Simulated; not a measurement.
## SrMg under pressure

Method: DFT PBEsol, scalar-relativistic, plane waves, PAW. (420 eV cutoff, 10×10×10 k-mesh, Gaussian smearing of 0.10 eV, no spin polarisation)

The relaxed crystal:

```yaml
crystal:
  lattice:
    - [4.12874, 0.00000, 0.00000]
    - [0.00000, 4.12874, 0.00000]
    - [0.00000, 0.00000, 4.12874]
  atoms:
    - { symbol: Sr, position: [0.50000, 0.50000, 0.50000] }
    - { symbol: Mg, position: [0.00000, 0.00000, 0.00000] }
```

Cell and atoms are relaxed at each pressure within the symmetry of the start, at zero temperature, so transitions that lower the symmetry aren't seen. The k-mesh given is that at zero pressure and may differ at others. a, b and c are the lengths of the cell vectors above.

| P (GPa) | V (Å³/atom) | V/V0 | a (Å) | b (Å) | c (Å) |
| --- | --- | --- | --- | --- | --- |
| -1 | 37.11 | 1.054 | 4.202 | 4.202 | 4.202 |
| 0 | 35.19 | 1.000 | 4.129 | 4.129 | 4.129 |
| 1 | 33.70 | 0.958 | 4.070 | 4.070 | 4.070 |
| 4 | 30.40 | 0.864 | 3.932 | 3.932 | 3.932 |
| 12 | 25.57 | 0.727 | 3.712 | 3.712 | 3.712 |
| 25 | 21.51 | 0.611 | 3.504 | 3.504 | 3.504 |
| 50 | 17.41 | 0.495 | 3.265 | 3.265 | 3.265 |
| 90 | 13.98 | 0.397 | 3.035 | 3.035 | 3.035 |

(1) What bulk modulus and pressure derivative fit these points?

Answers

(1) A third-order Birch–Murnaghan fit gives B0 = 22 GPa and B0' = 3.5.

Timing: 8 of the runs behind this (inputs of 2 atoms) took 6.4 to 15 s of wall time each (median 10 s), on one thread of Arm Neoverse V2 (where recorded). Among them: PBEsol cell relaxation, 6.4 s. Some hosts were shared, and the program was a development build.
